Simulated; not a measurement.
Q: Volume from PBEsol minus that from r²SCAN (% of the latter), each on its own relaxed cell (plane waves, PAW; no spin–orbit coupling, no Hubbard U), over 25 phases of the class «intermetallics»: what sign and size do you expect?

A: Mean -1.4 %, median -1.4 %, mean absolute 1.4 %; eight in ten lie between -2.8 and -0.3 %, and 8 % are above zero.

Some cases that may be named, with their rank among the 25 from the lowest: ZrTa, Pmma (Ta on 2e, Zr on 2f) -3.7 % (rank 1); FePt, L1₀ or tetragonal B2 -3.5 % (rank 2); Co3Mo, Cu3Au type -1.6 % (rank 12); RuW, rock salt -1.4 % (rank 13); AlCo, CsCl type 0.0 % (rank 24); Al2Cu, I4/mcm (Cu on 4a, Al on 8h) 0.4 % (rank 25).

The phases are those computed here (of each formula those with measured values and the lowest at some level), not a balanced benchmark, and neither functional is the truth. Pairs that end in unlike spin orders or unlike minima (c/a over 6 % apart, 30 % for weakly bound crystals), magnets with 4f shells, solids of gases and phases set aside for tests are left out.

3 of the phases carry moments, in the orders computed and without U.

Spin orders computed, not proven ground states: FePt, L1₀ or tetragonal B2 with PBEsol ferromagnetic; FePt, L1₀ or tetragonal B2 with r²SCAN ferromagnetic; Co3Mo, Cu3Au type with PBEsol ferrimagnetic; Co3Mo, Cu3Au type with r²SCAN ferrimagnetic. Built on a structure type that need not be the filed one of that space group: Co3Mo, Cu3Au type. Typed or built starts, not in the databases checked: ZrTa, Pmma (Ta on 2e, Zr on 2f); RuW, rock salt. Standing as an ambient phase not checked: Co3Mo, Cu3Au type. Began spin-polarised and lost the moments: AlCo, CsCl type with PBEsol. Unstable at this level: RuW, rock salt with PBEsol; RuW, rock salt with r²SCAN. All cells were relaxed under the symmetry of their starts (and spin orders); stability against distortions was not tested throughout. Named crystals with no word on spin ran without spin polarisation. Scalar-relativistic: spin–orbit coupling is off unless named, which matters more the heavier the elements.

Potentials: the earlier of the program's two PAW sets. The files were generated under PBE; for other functionals the program regenerates the frozen cores, and for LDA and PBEsol the local potential too.

The program is a plane-wave DFT code.
